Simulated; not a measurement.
**How far is this Na2Tl from the hull?**

These are results of DFT PBE, scalar-relativistic, plane waves, PAW, not measurements. Settings: cutoff 420 eV, Γ-centred meshes spaced at most about 0.3 Å⁻¹, and about 0.25 Å⁻¹ or finer for metals (2π included), Gaussian smearing. No spin polarisation.

Energies over the elements count from the elements' standard structures at the same level, with no fitted energy shifts.

These are static total energies at zero pressure. Spin–orbit coupling, which can matter for Tl, is left out.

The competitors are the elements and 5 reference phases of this chemical system (from databases or known types: Na2Tl, Na3Tl, Na3Tl4, NaTl, NaTl3), relaxed at the same level; other known phases may be missing.

The candidate was reached from: ZrO2 type (Fm-3m) distorted into a subgroup.

```xyz
3
Lattice="2.9278 1.6903 3.2398 -2.9278 1.6903 3.2398 0.0000 -3.3807 3.2398" Properties=species:S:1:pos:R:3 pbc="T T T"
Na    0.0000    0.0000    3.1870
Na    0.0000    0.0000    6.5325
Tl    0.0000    0.0000    0.0000
```

Question: Is it stable, and against what?

Answer: Not the lowest form: another structure of the same formula lies lower. Its formation energy is -0.022 eV/atom. The lowest competing phase at this composition is this:

```
phase      space group             source  share of atoms  ΔE_f (eV/atom)
Na2Tl  C222_1 (No. 20)  Materials Project          1.0000          -0.110
```

The candidate lies 88 meV/atom above this phase. The candidate matches no cell in the subsets of the Crystallography Open Database and the Materials Project at hand. It is metastable at best. Whether it is a true minimum wasn't tested by phonons.
